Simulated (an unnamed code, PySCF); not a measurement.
Task: Name substances whose values fall in all of these windows: highest occupied level -8.8 to -5.9 eV (PBE/def2-TZVP, PySCF); atomisation energy De 270 to 390 kcal/mol (CCSD(T)/CBS(def2-TZVPPD,def2-QZVPPD), the unnamed code).

Result: Several could match; the two computed here: 

```csv
substance,highest occupied level,atomisation energy De,conditions
Br4Si (SMILES Br[Si](Br)(Br)Br),-7.39 eV,327.6 kcal/mol,"gas phase, geometry ωB97X-D3(BJ)/def2-SVP; geometry B3LYP-D3(BJ)/def2-TZVP (unnamed code). Frozen core, no spin-orbit coupling"
HBr3Si (SMILES Br[SiH](Br)Br),-7.29 eV,328.6 kcal/mol,"gas phase, geometry ωB97X-D3(BJ)/def2-SVP; geometry B3LYP-D3(BJ)/def2-TZVP (unnamed code). Frozen core, no spin-orbit coupling"
```

Stability and synthesis are not judged here.
